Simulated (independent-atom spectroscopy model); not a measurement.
**X-ray reflectivity of CeO₂ / Al₂O₃**

Model calculation of the specular X-ray reflectivity by Parratt recursion with Névot-Croce roughness and Henke factors; no beam divergence or background; θ is the grazing angle of incidence, not 2θ. Photon energy 17479.3 eV; layers from the top.

| layer | density (g/cm³) | thickness (nm) | roughness of its top (nm) |
| --- | --- | --- | --- |
| CeO₂ | 6.16 | 5.27 | 0.78 |
| Al₂O₃ | 3.95 | substrate | 0.69 |

(θ (°), log₁₀ R): (0.100, -0.03), (0.150, -0.63), (0.200, -1.23), (0.250, -1.74), (0.300, -2.27), (0.350, -2.87), (0.400, -3.46), (0.450, -3.76), (0.500, -3.82), (0.550, -3.94), (0.600, -4.16), (0.650, -4.51), (0.700, -4.98), (0.750, -5.58), (0.800, -6.09), (0.850, -6.12), (0.900, -6.13), (0.950, -6.29), (1.000, -6.59), (1.050, -7.04), (1.100, -7.68), (1.150, -8.65), (1.200, -9.00), (1.250, -8.72), (1.300, -8.77)

The reflectivity stays below one half from 0.15° on. Away from its ends the grid shows 1 minimum deeper than 0.02 in log₁₀ R, and log₁₀ R is -8.8 at 1.3°.
